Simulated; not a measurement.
**PaS in the rocksalt structure**

Method: r²SCAN, scalar-relativistic; collinear spin; PAW, 500 eV, Γ-centred 10×10×10 mesh, 0.05 eV Gaussian smearing. The datasets are the program's generated set soft_2.

```cif
data_structure
_symmetry_space_group_name_H-M 'P 1'
_symmetry_Int_Tables_number 1
_cell_length_a 3.8915
_cell_length_b 3.8915
_cell_length_c 3.8915
_cell_angle_alpha 60.000
_cell_angle_beta 60.000
_cell_angle_gamma 60.000
_cell_volume 41.67
loop_
_atom_site_label
_atom_site_type_symbol
_atom_site_fract_x
_atom_site_fract_y
_atom_site_fract_z
_atom_site_occupancy
Pa1 Pa 0.50000 0.50000 0.50000 1
S1 S 0.00000 0.00000 0.00000 1
```

The cell was built from a prototype; rock salt is the usual structure of such lanthanide and actinide compounds.

Magnetic state: non-magnetic, site spin moments none.

The cell is relaxed to zero pressure at this level.

Path: Γ–X–U | K–Γ–L–W–X, with Γ = (0.000, 0.000, 0.000), X = (0.500, 0.000, 0.500), U = (0.625, 0.250, 0.625), K = (0.375, 0.375, 0.750), L = (0.500, 0.500, 0.500), W = (0.500, 0.250, 0.750) in reciprocal vectors of the calculation's cell.

Levels between -6 and 6 eV from the Fermi level at the path's named points (both spins alike):
| point | below E_F (eV) | above E_F (eV) |
| --- | --- | --- |
| Γ | -4.66 -4.66 -4.66 -0.58 -0.58 -0.58 -0.24 | 0.70 0.70 1.31 1.31 1.31 1.79 2.60 2.60 2.60 |
| X | -4.29 -4.29 -4.08 -3.26 | 0.51 0.52 0.78 0.78 1.10 2.13 2.13 2.49 4.49 5.65 5.65 5.91 |
| U and K | -5.77 -5.26 -4.36 -1.79 | 0.19 0.34 0.67 0.76 1.11 1.29 2.15 4.40 4.71 5.14 5.78 |
| L | -0.28 | 0.11 0.11 0.83 0.83 1.16 1.35 3.22 3.77 3.77 5.32 |
| W | -4.48 -4.48 -0.84 -0.84 | 0.65 0.65 0.78 1.09 1.15 2.87 2.87 4.24 5.14 5.73 |

Problem. By these bands, is it a metal or an insulator, and if it has a gap, where are the band edges on this path?

Solution. A metal: bands cross the Fermi level.

With 19 valence electrons in the calculation's cell and no magnetic order, the bands, two electrons each, can't all be full or empty: band theory demands a metal. (Only strong correlation, outside this picture, could make a Mott insulator of it.)

Spin–orbit coupling, which matters for such heavy elements, is left out. The run wasn't fully tested for a lower electronic state.

Run time: the run behind this (2 atoms in its input, 3 SCF iterations) took 35 s (wall time) on 2 threads (processor not recorded). The program was a development build.
